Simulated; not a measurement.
An unnamed-code run. Input:

Unnamed-code input:
```yaml
crystal:
  lattice:
    - [0.0, 3.00552, 3.00552]
    - [3.00552, 0.0, 3.00552]
    - [3.00552, 3.00552, 0.0]
  atoms:
    - { symbol: Ag, position: [0.0, 0.0, 0.0] }
    - { symbol: Ag, position: [0.25, 0.25, 0.25] }
kpoints:
  mp_grid: { grid: [10, 10, 10] }
basis: { xc_grid: 2 }
hamiltonian:
  xc: pbe
  pseudopotentials: { paw: { folder: ./paw }, kind: paw }
scf:
  occupations: { method: gaussian, width: 0.1 }
relax:
  f_tol: 0.02
  max_steps: 150
  cell: {}
output: { eigenvalues: true }
```

Output (shortened):

```
Relaxation: its limit of steps is 150 (relax.max_steps)
Pseudopotentials: kind: paw
Pseudopotential: Ag, paw, valence charge 19
Functional definition: PBE
Crystal: 2 atoms, lattice volume = 54.299 Å³
Basis set: ecut = 420 eV, 1067 PW (Γ), exchange–correlation on 60×60×60 points (8 copies of the dense FFT grid, shifted against one another)
Bands: 23, of which v1, the nominal top of the filled ones, is band 19 counted from 1 (18 counted from 0)
Symmetry: 48 space group operations
Space group: Fd-3m (ITA 227), of the structure as read, at distance tolerance 3.8e-5 Å
k-points: 47 of 1000
Initial density: superposition of atomic densities (chi_scale 0.1, normalization cell)
Initial wavefunctions: pseudopotential atomic-orbital guess
Eigensolver: davidson
Functional: x = pbe(κ = 0.804, μ = 0.2195149727645171), c = pbe(β = 0.06672455060314922)
all-band conjugate gradients solve this SCF's bands
SCF 1 converged in 7 iterations: F = -15179.598240 eV  dr2 = 8.53e-10
relax step   1: F+E_penalty+E_count = -15179.59823984 eV  Δ(F+E_penalty+E_count) = +0.000e0 eV  max|allowed force component| = 5.782e-19 eV/Å  Δτ_max = 0.0000 Å  P = +4.067 GPa  Ω = 54.299 Å³  (7 SCF iters, dr2 threshold 1.00e-7 eV, accepted)
density extrapolation: transplant  |δρ|_rms = 1.730e-2 e/Å³  SAD shift = 1.213e-1 e/Å³
Crystal: 2 atoms, lattice volume = 59.226 Å³
Basis set: ecut = 420 eV, 1139 PW (Γ), exchange–correlation on 60×60×60 points (8 copies of the dense FFT grid, shifted against one another)
Initial density: handed on by an earlier stage of this run
Initial wavefunctions: those handed on with the density
SCF 2 converged in 6 iterations: F = -15179.660219 eV  dr2 = 2.17e-10
relax step   2: F+E_penalty+E_count = -15179.66021921 eV  Δ(F+E_penalty+E_count) = -6.198e-2 eV  max|allowed force component| = 1.446e-17 eV/Å  Δτ_max = 0.0000 Å  P = +0.446 GPa  Ω = 59.226 Å³  energy of the carried Pulay correction = -2.046e-3 eV  (6 SCF …
density extrapolation: transplant  |δρ|_rms = 1.524e-2 e/Å³  SAD shift = 1.530e-2 e/Å³
Crystal: 2 atoms, lattice volume = 59.896 Å³
Basis set: ecut = 420 eV, 1211 PW (Γ), exchange–correlation on 60×60×60 points (8 copies of the dense FFT grid, shifted against one another)
SCF 3 converged in 4 iterations: F = -15179.661089 eV  dr2 = 2.48e-8
relax step   3: F+E_penalty+E_count = -15179.66108917 eV  Δ(F+E_penalty+E_count) = -8.700e-4 eV  max|allowed force component| = 2.602e-17 eV/Å  Δτ_max = 0.0000 Å  P = +0.097 GPa  Ω = 59.896 Å³  energy of the carried Pulay correction = -2.303e-3 eV  (4 SCF …
density extrapolation: transplant  |δρ|_rms = 1.499e-2 e/Å³  SAD shift = 4.234e-3 e/Å³
Crystal: 2 atoms, lattice volume = 60.083 Å³
SCF 4 converged in 4 iterations: F = -15179.661076 eV  dr2 = 2.08e-9
relax step   4: F+E_penalty+E_count = -15179.66107647 eV  Δ(F+E_penalty+E_count) = +1.270e-5 eV  max|allowed force component| = 2.255e-17 eV/Å  Δτ_max = 0.0000 Å  P = +0.003 GPa  Ω = 60.083 Å³  energy of the carried Pulay correction = -2.374e-3 eV  (4 SCF …
Crystal: 2 atoms, lattice volume = 60.083 Å³
Initial wavefunctions: pseudopotential atomic-orbital guess (no wavefunctions were taken with the density)
SCF 5 converged in 6 iterations: F = -15179.663112 eV  dr2 = 4.58e-13
relax step   5: F+E_penalty+E_count = -15179.66311209 eV  Δ(F+E_penalty+E_count) = -2.036e-3 eV  max|allowed force component| = 2.429e-17 eV/Å  Δτ_max = 0.0000 Å  P = -0.019 GPa  Ω = 60.083 Å³  stress off target by 1.94e-2 GPa  SCF on the basis re-selected at …
SCF converged after 6 iterations
Free energy (F): -15179.663112 eV
Harris-Foulkes:  -15179.663112 eV  (|F-HF|=7.28e-12)
Internal energy: -15179.660337 eV  (E = F + TS)
E sigma→0 (E₀):  -15179.661725 eV
Entropy (-TS):   -0.002775 eV (-1.387 meV/atom)
Fermi energy:    7.583655 eV
--- Per-component energies (eV) ---
  E_band       = -810.327318
  E_kinetic    = 936.748332
  E_local      = -6489.161433  (includes V_loc(G=0)·N_el)
  E_nonlocal   = 65.114706
  E_hartree    = 3041.484034
  E_xc         = -315.476852
  E_vxc        = -398.823965  (∫ρ·V_xc dr)
  E_paw        = -7914.500311  (= ΣΔE_a)
  E_vpaw       = -1007.173786  (= ΣTr[D̂ρ^β])
  E_aug_tail   = 0.000782  (compensation charges beyond the density's cutoff)
  E_ewald      = -4503.869595
  E_smearing   = -0.002775  (= −TS)
  E_closure    =  0.000000  (closes the sum)
  Σ components = -15179.663112   (vs F -15179.663112, Δ=0.00e0)
--- Forces (eV/Å), atoms counted from 1 ---
  atom   1  Ag     0.00000000     0.00000000     0.00000000
  atom   2  Ag     0.00000000     0.00000000     0.00000000
  max |Σ_I F_I| component: 4.63e-18 eV/Å
--- Stress (GPa, compression-positive) ---
       -0.019376       0.000000       0.000000
        0.000000      -0.019376       0.000000
        0.000000       0.000000      -0.019376
  P = ⅓ Tr σ = -0.0194 GPa (-0.194 kbar)
  The stress holds the Pulay correction. Without it, at fixed plane waves, as pw.x and ABINIT print it: P = -0.0810 GPa
  The stress includes an estimate of the error left by incomplete SCF convergence (largest component  0.0000 GPa; it does not cover the PAW one-centre terms).
--- Band table (eV; the first three rows and the last of 47) ---
  k-point 0: bands = ["-83.6611", "-83.6293", "-47.1853", "-47.1853", "-47.1853", "-47.0811", "-47.0811", "-47.0811", "2.9966", "3.1900", "3.1900", "3.1900", "3.1920", "3.1920", "4.4404", "4.4404", "4.4404", "4.9888", "4.9888", "16.0921", "16.0921", "16.0921", "16.8203"]
  k-point 1: bands = ["-83.6605", "-83.6299", "-47.1862", "-47.1862", "-47.1845", "-47.0819", "-47.0802", "-47.0802", "3.0978", "3.1017", "3.1017", "3.1973", "3.3024", "3.3024", "4.4293", "4.4293", "4.4387", "4.9938", "4.9938", "14.2464", "15.5138", "15.5138", "16.7324"]
  k-point 2: bands = ["-83.6589", "-83.6315", "-47.1884", "-47.1884", "-47.1825", "-47.0841", "-47.0779", "-47.0779", "3.0551", "3.0551", "3.1732", "3.3953", "3.3969", "3.3969", "4.4180", "4.4180", "4.4991", "4.9996", "4.9996", "12.1085", "14.8011", "14.8011", "16.4865"]
  k-point 46: bands = ["-83.6452", "-83.6452", "-47.2026", "-47.2026", "-47.1334", "-47.1334", "-47.0640", "-47.0640", "2.9055", "2.9055", "3.4368", "3.4368", "3.9157", "3.9157", "4.1237", "4.1237", "5.1688", "5.1688", "8.0308", "8.0308", "10.0876", "10.0876", "17.1065"]
  band table: 23 of 23 bands, residual norms ≤ 1.0e-3 eV
--- Relaxed structure (4 steps of the walk, 4 accepted, 1 SCFs on fresh bases) ---
  F+E_penalty+E_count = -15179.66311209 eV   max|allowed force component| = 2.429e-17 eV/Å   (the final SCF, on the basis selected at the relaxed cell)
to start a new deck from the relaxed geometry:
  cell:  # Å, volume = 60.0830 Å³
    - [0.0, 3.108664776547851, 3.108664776547851]
    - [3.108664776547851, 0.0, 3.108664776547851]
    - [3.108664776547851, 3.108664776547851, 0.0]
  atoms:
    - { symbol: Ag, position: [0.0, 0.0, 0.0] }
    - { symbol: Ag, position: [0.25, 0.25, 0.25] }
```

Cost: around 11 core-seconds (rough) on shared cores.

The start of the workflow was typed in or built on a structure type; neither database checked (COD, Materials Project) lists it. It is not the phase usual at ambient conditions (space group No. 225). The PBE relaxation kept the symmetry of its start; whether a distortion lowers the energy is not shown. The run is not spin-polarised. Scalar-relativistic: spin–orbit coupling is off unless named, which matters more the heavier the elements.

Potentials: the earlier of the program's two PAW sets.

The unnamed code is a plane-wave DFT program.
